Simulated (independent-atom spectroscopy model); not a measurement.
Simulated survey. Each area is atoms × Dirac-Hartree-Slater cross section × dipole angular factor (unpolarised light) × TPP-2M mean free path, with flat transmission and tabulated elemental binding energies, so there are no chemical shifts. The TPP-2M gap parameter is set to 0, which shortens the paths if the solid is an insulator. Listed are full shells bound by more than 14 eV, with kinetic energy above 150 eV and area above 1 % of the strongest (a doublet is listed only if both partners pass the cuts on binding and kinetic energy, and then whole if its stronger partner passes 1 %); Auger lines and the 2s levels of N, O and F are left out, and shallow levels are bands in real solids. Conditions: photon energy 1486.7 eV, 45° between source and analyser; density 7.559 g/cm³.

Q: Every element of the compound shows at least one peak. Which elements are present, and in what ratio?

```tsv
binding energy (eV)	relative intensity
22.6	3.2
28.7	1.6
45.6	1.6
150.5	63.5
162.5	6.5
163.6	3.3
230.9	7.3
284.1	20.8
322.4	9.4
396.0	7.1
1241.1	100.0
1276.9	64.7
```

In this model the signal per atom, relative to the largest, is 1.00 for the peak at 1241.1, 0.0725 for the peak at 230.9.

A: TbS. Assignments: 22.6 Tb 5p3/2, 28.7 Tb 5p1/2, 45.6 Tb 5s, 150.5 Tb 4d, 162.5 S 2p3/2, 163.6 S 2p1/2, 230.9 S 2s, 284.1 Tb 4p3/2, 322.4 Tb 4p1/2, 396.0 Tb 4s, 1241.1 Tb 3d5/2, 1276.9 Tb 3d3/2. Intensity over signal per atom gives Tb 100.0/1.00 ≈ 100, S 7.3/0.0725 ≈ 100, in the ratio 1 : 1.
